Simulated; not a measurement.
Ta4GaSe8:
```xyz
13
Lattice="0.0000 5.2204 5.2204 5.2204 0.0000 5.2204 5.2204 5.2204 0.0000" Properties=species:S:1:pos:R:3 pbc="T T T"
Ta     1.0660     4.1544     4.1544
Ta     1.0660     1.0660     1.0660
Ta     4.1544     4.1544     1.0660
Ta     4.1544     1.0660     4.1544
Ga     5.2204     5.2204     5.2204
Se     9.0295     6.6317     6.6317
Se     9.0295     9.0295     9.0295
Se     6.6317     6.6317     9.0295
Se     6.6317     9.0295     6.6317
Se     3.8132     6.6276     6.6276
Se     3.8132     3.8132     3.8132
Se     6.6276     6.6276     3.8132
Se     6.6276     3.8132     6.6276
```

Relaxed with r²SCAN. Special points in fractions of this cell's reciprocal vectors: Γ (0.000, 0.000, 0.000); X (0.500, 0.000, 0.500); U (0.625, 0.250, 0.625); K (0.375, 0.375, 0.750); L (0.500, 0.500, 0.500); W (0.500, 0.250, 0.750).

Problem. List the band energies nearest the Fermi level at these points for plane-wave PAW r²SCAN.

Solution. In eV from the Fermi level; about four levels below and three above (degenerate sets whole), none deeper than 8.9 eV; points with the same levels are listed once.

```json
[
 {"k": "Γ", "below": "-1.64 -1.64 -1.64 -1.26 -1.26", "above": "0.07 0.07 0.07"},
 {"k": "X", "below": "-1.80 -0.75 -0.68 -0.29", "above": "0.38 0.38 1.54"},
 {"k": "U", "below": "-1.57 -0.80 -0.72 -0.10", "above": "0.28 0.29 1.61"},
 {"k": "L", "below": "-2.20 -2.20 -1.85 -0.88 -0.88", "above": "0.06 0.22 0.22"},
 {"k": "W", "below": "-1.44 -0.84 -0.69 -0.04", "above": "0.16 0.34 1.76"}
]
```

Space group F-43m. The first step of the workflow began from a Materials Project structure, measured or hypothetical; the Crystallography Open Database files this formula in space group No. 216, but the cells were not matched. Its standing as an ambient phase is unchecked. The r²SCAN relaxation kept the symmetry of its start; whether a distortion lowers the energy is not shown. No spin polarisation was allowed. With an odd number of electrons in the cell and no spin polarisation, the count alone makes it a metal. Spin–orbit coupling is left out wherever it is not named.

Potentials: the earlier of the program's two PAW sets.
